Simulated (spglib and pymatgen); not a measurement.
Given:

```cif
data_Ba4F8
_chemical_formula_sum 'Ba4 F8'
_space_group_name_H-M_alt 'P 1'
_space_group_IT_number 1
_cell_length_a 6.71353
_cell_length_b 4.05261
_cell_length_c 7.97851
_cell_angle_alpha 90.000
_cell_angle_beta 90.000
_cell_angle_gamma 90.000
loop_
_space_group_symop_operation_xyz
  'x, y, z'
loop_
_atom_site_label
_atom_site_type_symbol
_atom_site_fract_x
_atom_site_fract_y
_atom_site_fract_z
_atom_site_occupancy
Ba1 Ba 0.24916 0.75000 0.11679 1
Ba2 Ba 0.75084 0.25000 0.88321 1
Ba3 Ba 0.25084 0.25000 0.61679 1
Ba4 Ba 0.74916 0.75000 0.38321 1
F1 F 0.03041 0.25000 0.32959 1
F2 F 0.96959 0.75000 0.67041 1
F3 F 0.46959 0.75000 0.82959 1
F4 F 0.53041 0.25000 0.17041 1
F5 F 0.64232 0.25000 0.56931 1
F6 F 0.35768 0.75000 0.43069 1
F7 F 0.85768 0.75000 0.06931 1
F8 F 0.14232 0.25000 0.93069 1
```

Question: Reduce this cell to its standard setting and name the space group.

Answer: Orthorhombic, point group mmm, Pearson symbol oP12; the primitive cell holds 12 atoms. Sites, in one of the equivalent choices of origin:

Space group Pnma (No. 62); a = 6.714 Å, b = 4.053 Å, c = 7.979 Å, α = 90.00°, β = 90.00°, γ = 90.00°

| atom | site | symmetry | x | y | z |
|---|---|---|---|---|---|
| Ba | 4c | .m. | 0.2492 | 0.7500 | 0.1168 |
| F | 4c | .m. | 0.0304 | 0.2500 | 0.3296 |
| F | 4c | .m. | 0.1423 | 0.2500 | 0.9307 |

Structure: Materials Project mp-555585, relaxed with DFT. By spglib and pymatgen, symprec 0.01 Å.
